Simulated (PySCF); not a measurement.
**C3H7BFN (SMILES FB1CCCN1): properties at several levels of theory**

**Molecular properties.** Dipole moment: 2.03 D (PBE/def2-TZVP, PySCF) [1]. Dipole moment: 2.08 D (PBE0/def2-TZVP, PySCF) [1]. Highest occupied level: -6.06 eV (PBE/def2-TZVP, PySCF) [1]. Highest occupied level: -7.40 eV (PBE0/def2-TZVP, PySCF) [1]. Mean static polarisability: 55.8 bohr³ (PBE/def2-TZVP, PySCF) [1]. Mean static polarisability: 53.6 bohr³ (PBE0/def2-TZVP, PySCF) [1]. Orbital gap: 6.20 eV (PBE/def2-TZVP, PySCF) [1]. Orbital gap: 8.32 eV (PBE0/def2-TZVP, PySCF) [1].

[1] gas phase, geometry PBE0-D3(BJ)/def2-SVP.

Read each number with its level of theory.
